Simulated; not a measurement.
A starting guess for Ga3Ni2:

```
CELL_PARAMETERS angstrom
      4.05000     0.00000     0.00000
     -2.02500     3.50740     0.00000
      0.00000     0.00000     4.89000
ATOMIC_POSITIONS crystal
  Ni 0.33333 0.66667 0.13800
  Ni 0.66667 0.33333 0.86200
  Ga 0.00000 0.00000 0.00000
  Ga 0.33333 0.66667 0.62500
  Ga 0.66667 0.33333 0.37500
```

Spin-polarised; directions of the starting spins, atom by atom: ↑ ↑ 0 0 0.

Q: What pressure and largest force component does plane-wave PAW r²SCAN find here?

A: -2.9 GPa and 0.83 eV/Å.

Q: Cell and atoms are relaxed under the start's symmetry. What changes?

A: The volume shrinks by 2.3 % and the energy changes by -15 meV/atom; space group P-3m1. Structure at the end of this first relaxation, on a 9×9×7 k-mesh:
```
CELL_PARAMETERS angstrom
      4.01452     0.00000     0.00000
     -2.00726     3.47668     0.00000
      0.00000     0.00000     4.86373
ATOMIC_POSITIONS crystal
  Ni 0.33333 0.66667 0.14224
  Ni 0.66667 0.33333 0.85776
  Ga 0.00000 0.00000 0.00000
  Ga 0.33333 0.66667 0.64044
  Ga 0.66667 0.33333 0.35956
```

The workflow started from an entry of the Crystallography Open Database (COD). Whether it is the stable phase at ambient conditions was not checked. Symmetry was held in the r²SCAN relaxation; whether a distortion lowers the energy is not shown. The workflow began spin-polarised and lost its moments.

Potentials: the later of the program's two PAW sets.
